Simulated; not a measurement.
Relaxed SiSe$_{2}$ (SiS2 type, space group Ibam):

```
CELL_PARAMETERS angstrom
     -3.15068     4.65079     2.92779
      3.15068    -4.65079     2.92779
      3.15068     4.65079    -2.92779
ATOMIC_POSITIONS crystal
  Se 0.87171 0.79484 0.66655
  Se 0.37171 0.70516 0.07686
  Se 0.62829 0.29484 0.92314
  Se 0.12829 0.20516 0.33345
  Si 0.75000 0.75000 0.00000
  Si 0.25000 0.25000 0.00000
```

In this cell atom 2 (Se, nearest neighbour Si at 2.289 Å; its periodic images, 5.9 Å or more away, move with it) is moved by s towards the nearest neighbour, unit vector (-0.565, 0.521, -0.640); all other atoms and the cell stay fixed.

These are PBEsol (plane waves to 420 eV, PAW, scalar-relativistic) values and carry that method's errors. k mesh 6×6×6 (Γ-centred), Fermi-Dirac smearing 0.05 eV. E stands for the smeared free energy. SiSe2 was relaxed with its symmetry unable to fall. ΔE is measured from the undisplaced structure.

Successive frames, forces in eV/Å:

```json
[
 {"frame": "s = -0.046 Å", "ΔE (meV/cell)": "13", "F on Se1": "(-0.008, -0.001, 0.039)", "F on Se2": "(-0.362, 0.337, -0.236)", "F on Se3": "(0.034, -0.032, 0.006)", "F on Se4": "(0.005, 0.010, 0.041)", "F on Si5": "(0.103, -0.100, -0.046)", "F on Si6": "(0.227, -0.214, 0.196)"},
 {"frame": "s = 0.000 Å", "ΔE (meV/cell)": "0", "F on Se1": "(-0.001, 0.000, 0.000)", "F on Se2": "(0.001, 0.000, 0.000)", "F on Se3": "(-0.001, 0.000, 0.000)", "F on Se4": "(0.001, 0.000, 0.000)", "F on Si5": "(0.000, 0.000, 0.000)", "F on Si6": "(0.000, 0.000, 0.000)"},
 {"frame": "s = 0.046 Å", "ΔE (meV/cell)": "14", "F on Se1": "(0.005, 0.000, -0.040)", "F on Se2": "(0.421, -0.389, 0.297)", "F on Se3": "(-0.040, 0.036, -0.006)", "F on Se4": "(-0.001, -0.009, -0.043)", "F on Si5": "(-0.101, 0.097, 0.047)", "F on Si6": "(-0.283, 0.265, -0.254)"},
 {"frame": "s = 0.092 Å", "ΔE (meV/cell)": "60", "F on Se1": "(0.009, 0.000, -0.083)", "F on Se2": "(0.905, -0.838, 0.665)", "F on Se3": "(-0.082, 0.075, -0.011)", "F on Se4": "(-0.003, -0.016, -0.089)", "F on Si5": "(-0.199, 0.189, 0.094)", "F on Si6": "(-0.630, 0.589, -0.576)"}
]
```

**Question.** What are the energy and the forces in the next frame, s = 0.138 Å?

**Answer.** ΔE (meV/cell) = 143.

```csv
atom,Fx,Fy,Fz
Se1,0.013,0.000,-0.127
Se2,1.467,-1.357,1.121
Se3,-0.127,0.118,-0.016
Se4,-0.004,-0.022,-0.136
Si5,-0.294,0.278,0.140
Si6,-1.055,0.984,-0.982
```

(For displaced atoms, the force is minus the slope of the energy, and its curvature is a force constant, which sets phonon frequencies.)
